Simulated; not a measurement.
A run. Input:

Input:
```yaml
crystal:
  lattice:
    - [2.9252843863, 1.6889137279, 5.0233239649]
    - [-2.9252843863, 1.6889137279, 5.0233239649]
    - [0.0, -3.3778274557, 5.0233239649]
  atoms:
    - { symbol: Tl, position: [0.0, 0.0, 0.0] }
    - { symbol: Tl, position: [0.5, 0.5, 0.5] }
    - { symbol: Pd, position: [0.5, 0.5, 0.0] }
    - { symbol: Pd, position: [0.0, 0.5, 0.5] }
    - { symbol: Pd, position: [0.5, 0.0, 0.5] }
    - { symbol: Se, position: [0.2145483672, 0.2145483672, 0.2145483672] }
    - { symbol: Se, position: [0.7854516328, 0.7854516328, 0.7854516328] }
kpoints:
  mp_grid: { grid: [9, 9, 9] }
hamiltonian:
  xc: r2scan
  pseudopotentials: { kind: paw }
scf:
  occupations: { method: gaussian, width: 0.05 }
relax:
  f_tol: 0.01
  max_steps: 60
  cell: { stress_tol: 0.008 }
output: { eigenvalues: true }
```

Output (shortened):

```
Pseudopotential: Tl, paw, valence charge 13
Pseudopotential: Pd, paw, valence charge 18
Pseudopotential: Se, paw, valence charge 16
Functional definition: r2SCAN
Crystal: 7 atoms, lattice volume = 148.908 Å³
Basis set: ecut = 500 eV, 3793 PW (Γ), exchange–correlation on 180×180×180 points (64 copies of the dense FFT grid, shifted against one another)
Bands: 68, of which v1, the nominal top of the filled ones, is band 56 counted from 1 (55 counted from 0)
Symmetry: 12 space group operations
Space group: R-3m (ITA 166), of the structure as read, at distance tolerance 5.3e-5 Å
k-points: 85 of 729
SCF iter   1: F=—  HF=-54833.445526 eV  |F-HF|=—  |Δ(HF+E_count)|=         —  Δρ=1.07e-2  dr2=1.21e-1  dr2_τ=5.40e-2  ethr=1.77e-3  ⟨swp⟩=5.3  Hψ=20589  notcnv=0  defer=89
preconditioner: auto → Kerker (q_TF=auto, 2.602 Å⁻¹)
SCF iter   2: F=—  HF=-54833.465848 eV  |F-HF|=—  |Δ(HF+E_count)|=   2.03e-2  Δρ=5.27e-3  dr2=1.99e-2  dr2_τ=2.39e-3  ethr=1.08e-4  ⟨swp⟩=2.5  Hψ=10216  notcnv=0  defer=347
SCF iter   3: F=—  HF=-54833.464905 eV  |F-HF|=—  |Δ(HF+E_count)|=   9.44e-4  Δρ=2.06e-3  dr2=7.15e-3  dr2_τ=5.03e-4  ethr=1.77e-5  ⟨swp⟩=2.2  Hψ=8762  notcnv=0  defer=347
SCF iter   4: F=—  HF=-54833.464250 eV  |F-HF|=—  |Δ(HF+E_count)|=   6.55e-4  Δρ=5.87e-4  dr2=8.75e-4  dr2_τ=1.44e-5  ethr=6.38e-6  ⟨swp⟩=2.5  Hψ=7469  notcnv=0  defer=347
SCF iter   5: F=—  HF=-54833.464386 eV  |F-HF|=—  |Δ(HF+E_count)|=   1.37e-4  Δρ=2.31e-4  dr2=6.40e-5  dr2_τ=5.15e-6  ethr=7.81e-7  ⟨swp⟩=2.0  Hψ=8321  notcnv=0  defer=347
SCF iter   6: F=—  HF=-54833.464422 eV  |F-HF|=—  |Δ(HF+E_count)|=   3.53e-5  Δρ=9.51e-5  dr2=1.41e-5  dr2_τ=4.32e-7  ethr=5.72e-8  ⟨swp⟩=2.0  Hψ=9167  notcnv=0  defer=347
SCF iter   7: F=—  HF=-54833.464426 eV  |F-HF|=—  |Δ(HF+E_count)|=   3.87e-6  Δρ=3.70e-5  dr2=2.39e-6  dr2_τ=6.70e-8  ethr=1.26e-8  ⟨swp⟩=2.0  Hψ=9172  notcnv=0  defer=347
SCF iter   8: F=—  HF=-54833.464427 eV  |F-HF|=—  |Δ(HF+E_count)|=   1.03e-6  Δρ=9.64e-6  dr2=2.32e-7  dr2_τ=8.46e-9  ethr=2.13e-9  ⟨swp⟩=2.0  Hψ=8319  notcnv=0  defer=347
SCF iter   9: F=-54833.464427 eV  HF=-54833.464427 eV  |F-HF|=1.21e-9  |Δ(HF+E_count)|=   7.91e-8  Δρ=2.55e-6  dr2=1.70e-8  dr2_τ=5.81e-10  ethr=8.93e-11  ⟨swp⟩=9.5  Hψ=24851  notcnv=0
SCF 1 converged in 9 iterations: F = -54833.464427 eV  dr2 = 1.70e-8
relax step   1: F+E_penalty+E_count = -54833.46442672 eV  Δ(F+E_penalty+E_count) = +0.000e0 eV  max|allowed force component| = 1.260e-2 eV/Å  Δτ_max = 0.0000 Å  P = +0.033 GPa  Ω = 148.908 Å³  (9 SCF iters, dr2 threshold 1.00e-7 eV, accepted)
Crystal: 7 atoms, lattice volume = 148.942 Å³
iter 1 solved again at ethr=9.38e-9 eV; its pass at ethr=3.10e-3 eV (dr2=1.05e-5 eV) is discarded
SCF iter   1: F=—  HF=-54833.464380 eV  |F-HF|=—  |Δ(HF+E_count)|=         —  Δρ=7.59e-5  dr2=1.15e-5  dr2_τ=7.90e-6  ethr=9.38e-9  ⟨swp⟩=2.0  Hψ=21015  notcnv=0
preconditioner: auto → Kerker (q_TF=auto, 2.602 Å⁻¹)
SCF iter   2: F=—  HF=-54833.464387 eV  |F-HF|=—  |Δ(HF+E_count)|=   7.94e-6  Δρ=3.43e-5  dr2=1.20e-6  dr2_τ=2.44e-7  ethr=9.38e-9  ⟨swp⟩=2.0  Hψ=8783  notcnv=0
SCF iter   3: F=—  HF=-54833.464421 eV  |F-HF|=—  |Δ(HF+E_count)|=   3.35e-5  Δρ=1.66e-5  dr2=4.65e-7  dr2_τ=1.26e-8  ethr=1.07e-9  ⟨swp⟩=2.4  Hψ=8447  notcnv=0
SCF iter   4: F=—  HF=-54833.464421 eV  |F-HF|=—  |Δ(HF+E_count)|=   1.72e-8  Δρ=3.68e-6  dr2=3.08e-8  dr2_τ=5.65e-10  ethr=4.15e-10  ⟨swp⟩=2.0  Hψ=9517  notcnv=0
SCF iter   5: F=-54833.464421 eV  HF=-54833.464421 eV  |F-HF|=5.82e-11  |Δ(HF+E_count)|=  2.91e-11  Δρ=1.14e-6  dr2=2.87e-9  dr2_τ=1.25e-10  ethr=8.85e-12  ⟨swp⟩=4.0  Hψ=17416  notcnv=0
SCF 2 converged in 5 iterations: F = -54833.464421 eV  dr2 = 2.87e-9
relax step   2: F+E_penalty+E_count = -54833.46442096 eV  Δ(F+E_penalty+E_count) = +5.763e-6 eV  max|allowed force component| = 1.383e-4 eV/Å  Δτ_max = 0.0007 Å  P = -0.006 GPa  Ω = 148.942 Å³  energy of the carried Pulay correction = -1.978e-5 eV  (5 SCF …
Crystal: 7 atoms, lattice volume = 148.927 Å³
iter 1 solved again at ethr=6.98e-10 eV; its pass at ethr=3.10e-3 eV (dr2=7.81e-7 eV) is discarded
SCF iter   1: F=—  HF=-54833.464425 eV  |F-HF|=—  |Δ(HF+E_count)|=         —  Δρ=2.60e-5  dr2=8.36e-7  dr2_τ=4.50e-6  ethr=6.98e-10  ⟨swp⟩=3.0  Hψ=21879  notcnv=0
preconditioner: auto → Kerker (q_TF=auto, 2.602 Å⁻¹)
SCF iter   2: F=—  HF=-54833.464432 eV  |F-HF|=—  |Δ(HF+E_count)|=   6.53e-6  Δρ=1.34e-5  dr2=2.49e-7  dr2_τ=2.13e-8  ethr=6.98e-10  ⟨swp⟩=2.0  Hψ=10544  notcnv=0
SCF iter   3: F=—  HF=-54833.464432 eV  |F-HF|=—  |Δ(HF+E_count)|=  5.09e-10  Δρ=6.85e-6  dr2=6.53e-8  dr2_τ=3.63e-9  ethr=2.22e-10  ⟨swp⟩=2.2  Hψ=6720  notcnv=0
SCF iter   4: F=—  HF=-54833.464432 eV  |F-HF|=—  |Δ(HF+E_count)|=   4.63e-9  Δρ=2.38e-6  dr2=1.35e-8  dr2_τ=3.27e-10  ethr=5.83e-11  ⟨swp⟩=2.6  Hψ=8400  notcnv=0
SCF iter   5: F=—  HF=-54833.464432 eV  |F-HF|=—  |Δ(HF+E_count)|=  5.82e-10  Δρ=1.24e-6  dr2=2.83e-9  dr2_τ=7.33e-11  ethr=1.21e-11  ⟨swp⟩=2.6  Hψ=8951  notcnv=0
SCF iter   6: F=—  HF=-54833.464432 eV  |F-HF|=—  |Δ(HF+E_count)|=  8.00e-11  Δρ=3.80e-7  dr2=4.77e-10  dr2_τ=1.22e-11  ethr=2.53e-12  ⟨swp⟩=2.0  Hψ=9501  notcnv=0
SCF iter   7: F=-54833.464432 eV  HF=-54833.464432 eV  |F-HF|=2.18e-11  |Δ(HF+E_count)|=  1.02e-10  Δρ=1.46e-7  dr2=5.06e-11  dr2_τ=1.56e-12  ethr=1.00e-12  ⟨swp⟩=4.0  Hψ=17678  notcnv=0
SCF 3 converged in 7 iterations: F = -54833.464432 eV  dr2 = 5.06e-11
relax step   3: F+E_penalty+E_count = -54833.46443155 eV  Δ(F+E_penalty+E_count) = -1.059e-5 eV  max|allowed force component| = 5.540e-4 eV/Å  Δτ_max = 0.0000 Å  P = +0.001 GPa  Ω = 148.927 Å³  energy of the carried Pulay correction = -1.091e-5 eV  (7 SCF …
Crystal: 7 atoms, lattice volume = 148.927 Å³
iter 1 solved again at ethr=5.08e-8 eV; its pass at ethr=3.10e-3 eV (dr2=5.68e-5 eV) is discarded
SCF iter   1: F=—  HF=-54833.464404 eV  |F-HF|=—  |Δ(HF+E_count)|=         —  Δρ=5.03e-6  dr2=9.13e-10  dr2_τ=1.51e-9  ethr=5.08e-8  ⟨swp⟩=3.1  Hψ=36922  notcnv=0
preconditioner: auto → Kerker (q_TF=auto, 2.602 Å⁻¹)
SCF iter   2: F=—  HF=-54833.464439 eV  |F-HF|=—  |Δ(HF+E_count)|=   3.46e-5  Δρ=2.53e-6  dr2=2.60e-10  dr2_τ=2.92e-9  ethr=1.00e-12  ⟨swp⟩=3.2  Hψ=15188  notcnv=0
SCF iter   3: F=—  HF=-54833.464439 eV  |F-HF|=—  |Δ(HF+E_count)|=   7.16e-8  Δρ=5.15e-7  dr2=2.21e-11  dr2_τ=1.26e-10  ethr=1.00e-12  ⟨swp⟩=2.0  Hψ=8664  notcnv=0
SCF iter   4: F=—  HF=-54833.464439 eV  |F-HF|=—  |Δ(HF+E_count)|=   3.02e-9  Δρ=6.27e-8  dr2=4.72e-12  dr2_τ=1.52e-12  ethr=1.00e-12  ⟨swp⟩=1.0  Hψ=5780  notcnv=0
SCF iter   5: F=—  HF=-54833.464439 eV  |F-HF|=—  |Δ(HF+E_count)|=  2.18e-11  Δρ=2.53e-8  dr2=1.80e-12  dr2_τ=7.24e-14  ethr=1.00e-12  ⟨swp⟩=4.5  Hψ=20226  notcnv=0
SCF iter   6: F=-54833.464439 eV  HF=-54833.464439 eV  |F-HF|=1.46e-11  |Δ(HF+E_count)|=  7.28e-12  Δρ=1.40e-8  dr2=2.70e-13  dr2_τ=2.98e-14  ethr=1.00e-12  ⟨swp⟩=4.0  Hψ=18544  notcnv=0
SCF 4 converged in 6 iterations: F = -54833.464439 eV  dr2 = 2.70e-13
relax step   4: F+E_penalty+E_count = -54833.46443899 eV  Δ(F+E_penalty+E_count) = -7.435e-6 eV  max|allowed force component| = 5.547e-4 eV/Å  Δτ_max = 0.0000 Å  P = +0.001 GPa  Ω = 148.927 Å³  stress off target by 5.24e-3 GPa  SCF on the basis re-selected at …
basis re-selected at this cell: Δ(F+E_penalty+E_count) = -7.435e-6 eV, ΔP = +0.000 GPa vs the last step
the relaxation is at rest under the 12 symmetry operations that the run kept from its start: a minimum is not shown …
SCF converged after 6 iterations
Stability not checked: this state was not tested for a lower state beside it, because too few of the mixer's solves of this state at the end of the SCF gave a …
Free energy (F): -54833.464439 eV
Harris-Foulkes:  -54833.464439 eV  (|F-HF|=1.46e-11)
Internal energy: -54833.461175 eV  (E = F + TS)
E sigma→0 (E₀):  -54833.462807 eV
Entropy (-TS):   -0.003264 eV (-0.466 meV/atom)
Fermi energy:    12.486409 eV
--- Per-component energies (eV) ---
  E_band       = -1460.454970
  E_kinetic    = 2456.660000
  E_local      = -14216.909393  (includes V_loc(G=0)·N_el)
  E_nonlocal   = 101.505857
  E_hartree    = 6266.034775
  E_xc         = -1113.384275
  E_vxc        = -1220.705958  (∫ρ·V_xc dr)
  E_paw        = -35556.425386  (= ΣΔE_a)
  E_vpaw       = -1198.724816  (= ΣTr[D̂ρ^β])
  E_aug_tail   = -0.000050  (compensation charges beyond the density's cutoff)
  E_vtau       = 85.649831  (kinetic-family band-sum trace: ∫τ·v_τ [+ j·A + Jᵃ·Aᵃ] dr)
  E_ewald      = -12768.136425
  E_core_change = -2.806278  (= ΣΔE_core)
  E_smearing   = -0.003264  (= −TS)
  E_closure    =  0.000000  (closes the sum)
  Σ components = -54833.464439   (vs F -54833.464439, Δ=0.00e0)
  [band-id]    e_kinetic+e_local+e_nonlocal+2·e_hartree+e_vxc+e_vpaw+e_augmentation_tail+e_vtau = -1460.454978   (vs E_band -1460.454970, Δ=-8.23e-6)
--- Forces (eV/Å), atoms counted from 1 ---
  atom   1  Tl     0.00000000     0.00000000     0.00000000
  atom   2  Tl     0.00000000     0.00000000     0.00000000
  atom   3  Pd     0.00000000     0.00000000     0.00000000
  atom   4  Pd     0.00000000     0.00000000     0.00000000
  atom   5  Pd     0.00000000     0.00000000     0.00000000
  atom   6  Se     0.00000000     0.00000000     0.00055472
  atom   7  Se     0.00000000     0.00000000    -0.00055472
  max |Σ_I F_I| component: 2.31e-18 eV/Å
--- Stress (GPa, compression-positive) ---
       -0.000537       0.000000       0.000000
        0.000000      -0.000537       0.000000
        0.000000       0.000000       0.005241
  P = ⅓ Tr σ = 0.0014 GPa (0.014 kbar)
--- Band table (eV; the first three rows and the last of 85) ---
  k-point 0: bands = ["-74.2628", "-74.2499", "-74.2499", "-39.4596", "-39.3765", "-39.3765", "-39.1142", "-39.1022", "-39.1022", "-39.0331", "-39.0276", "-39.0276", "-36.2532", "-36.2532", "-36.2489", "-36.2478", "-36.2478", "-36.2476", "-36.2447", …
  k-point 1: bands = ["-74.2624", "-74.2503", "-74.2499", "-39.4570", "-39.3783", "-39.3762", "-39.1126", "-39.1017", "-39.1003", "-39.0348", "-39.0305", "-39.0281", "-36.2532", "-36.2531", "-36.2491", "-36.2479", "-36.2478", "-36.2476", "-36.2447", …
  k-point 2: bands = ["-74.2615", "-74.2513", "-74.2499", "-39.4499", "-39.3834", "-39.3757", "-39.1092", "-39.0992", "-39.0945", "-39.0406", "-39.0387", "-39.0287", "-36.2530", "-36.2527", "-36.2494", "-36.2480", "-36.2478", "-36.2477", "-36.2447", …
  k-point 84: bands = ["-74.2624", "-74.2503", "-74.2499", "-39.4570", "-39.3783", "-39.3762", "-39.1128", "-39.1018", "-39.1003", "-39.0348", "-39.0305", "-39.0281", "-36.2528", "-36.2527", "-36.2490", "-36.2482", "-36.2482", "-36.2476", "-36.2447", …
--- Relaxed structure (3 steps of the walk, 3 accepted, 1 SCFs on fresh bases) ---
  F+E_penalty+E_count = -54833.46443899 eV   max|allowed force component| = 5.547e-4 eV/Å   (the final SCF, on the basis selected at the relaxed cell)
  cell:  # Å, volume = 148.9270 Å³
    - [2.925021222692537, 1.6887617903235763, 5.024869176865807]
    - [-2.925021222692537, 1.6887617903235763, 5.024869176865807]
    - [0.0, -3.3775235805971366, 5.024869176882616]
  atoms:
    - { symbol: Tl, position: [0.0, 0.0, 0.0] }
    - { symbol: Tl, position: [0.5, 0.5, 0.5] }
    - { symbol: Pd, position: [0.5, 0.5, 0.0] }
    - { symbol: Pd, position: [0.0, 0.5000000000000001, 0.5000000000000001] }
    - { symbol: Pd, position: [0.5000000000000001, 0.0, 0.5000000000000001] }
    - { symbol: Se, position: [0.21450136299554298, 0.21450136299554298, 0.21450136299554298] }
    - { symbol: Se, position: [0.7854986370044571, 0.7854986370044571, 0.785498637004457] }
```

Cost: around 8 core-minutes (rough) on shared cores.

The workflow started from a Materials Project entry (that database holds measured and hypothetical structures alike); the Crystallography Open Database copy checked does not list it. Its standing as an ambient phase is unchecked. The r²SCAN relaxation kept the symmetry of its start; its stability against distortions is not shown here. No spin polarisation was allowed. Scalar-relativistic: spin–orbit coupling is off unless named, which matters more the heavier the elements.

Potentials: the later of the program's two PAW sets.

The program is a plane-wave DFT code.
